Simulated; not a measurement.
SnS₂:
```
SnS2
1.0
    5.85757     0.00000     0.00000
    0.00000     7.15847     0.00000
    0.00000     0.00000     6.33509
Sn S
4 8
Cartesian
  0.00000   4.66743   4.75132
  2.92879   6.07028   1.58377
  0.00000   2.49104   1.58377
  2.92879   1.08819   4.75132
  4.36947   2.90479   5.91679
  4.41688   0.67444   2.74924
  4.36947   4.25368   2.74924
  4.41688   6.48403   5.91679
  1.44069   0.67444   0.41830
  1.48810   2.90479   3.58585
  1.44069   6.48403   3.58585
  1.48810   4.25368   0.41830
```

Relaxed with PBEsol. Special points in fractions of this cell's reciprocal vectors: Γ (0.000, 0.000, 0.000); X (0.500, 0.000, 0.000); S (0.500, 0.500, 0.000); Y (0.000, 0.500, 0.000); Z (0.000, 0.000, 0.500); U (0.500, 0.000, 0.500); R (0.500, 0.500, 0.500); T (0.000, 0.500, 0.500).

Problem. List the band energies nearest the Fermi level at these points for PBEsol (plane waves, PAW).

Solution. In eV from the Fermi level; about four levels below and three above (degenerate sets whole), none deeper than 8.9 eV; points with the same levels are listed once.

```tsv
k	below	above
Γ	-0.70 -0.37 -0.07 -0.01	0.98 1.72 2.95
X	-0.63 -0.63 -0.26 -0.26	1.08 1.08 1.42 1.42
S	-0.86 -0.86 -0.50 -0.50	1.36 1.36 2.12 2.12
Y	-1.25 -1.25 -0.07 -0.07	0.55 0.55 2.06 2.06
Z	-0.50 -0.50 -0.34 -0.34	1.40 1.40 1.55 1.55
U	-0.60 -0.60 -0.60 -0.60	1.06 1.06 1.06 1.06
R	-0.82 -0.82 -0.82 -0.82	1.62 1.62 1.62 1.62
T	-0.57 -0.57 -0.57 -0.57	1.68 1.68 1.68 1.68
```

The calculation finds a metal, with no gap on its k-mesh; the space between the levels at these special points is not a band gap. Space group Pbcn, a hypothetical structure for SnS₂. The start of the workflow was typed in or built on a structure type; neither database checked (COD, Materials Project) lists it. It is not the phase usual at ambient conditions (space group No. 164). The PBEsol relaxation started from a polar Pca2₁ cell and ended in the higher symmetry Pbcn; its stability against distortions is not shown here. The volume moved by 26 % from the start of the relaxation. Scalar-relativistic: spin–orbit coupling is off unless named, which matters more the heavier the elements.

Potentials: the earlier of the program's two PAW sets. The files were generated under PBE; for other functionals the program regenerates the frozen cores, and for LDA and PBEsol the local potential too.
